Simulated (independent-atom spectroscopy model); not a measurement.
# K₃NaS₂O₈: X-ray fluorescence

Material: K₃NaS₂O₈, density 2.703 g/cm³ (from a cell in the Crystallography Open Database). Calculated with the Sherman equation for a thick sample under monochromatic light: primary fluorescence only, ideal detector. Only a fixed set of main lines is modelled (Kα, Kβ; from Sc Lℓ, Lη, Lα, Lβ1-4,6,15, Lγ1-3; from Gd Mα and Mβ, which are rough), and Siegbahn partners within 80 eV are merged at their weighted mean. Lines under 1 keV or 0.3 % are left out.

Input settings:

```yaml
task: "xrf"
elements: ["K", "Na", "S", "O"]
counts: [3, 1, 2, 8]
density: 2.703   # g/cm^3
photon_energy: 40.0   # keV
incidence_angle: 30   # deg
take_off_angle: 60   # deg
```

Conditions: 40 keV photons, incidence 30°, take-off 60° from the surface.

| energy (keV) | assignment | relative intensity | depth (μm) |
| --- | --- | --- | --- |
| 2.307 | S Kα1,2 | 14.4 | 7.0 |
| 2.464 | S Kβ1,3 | 1.1 | 8.4 |
| 3.313 | K Kα1,2 | 100.0 | 9.1 |
| 3.590 | K Kβ1,3 | 14.4 | 11 |

The depth is the 1/e sampling depth of each line in this geometry.

Task: How do the shares of the listed intensity compare with the atomic fractions?

Result: K: 88.1 % of the intensity, 21.4 % of the atoms; S: 11.9 % of the intensity, 14.3 % of the atoms. Excitation, fluorescence yield and absorption in the matrix differ from line to line. No peak is listed for Na, O (not excited, outside the range or under the cut).
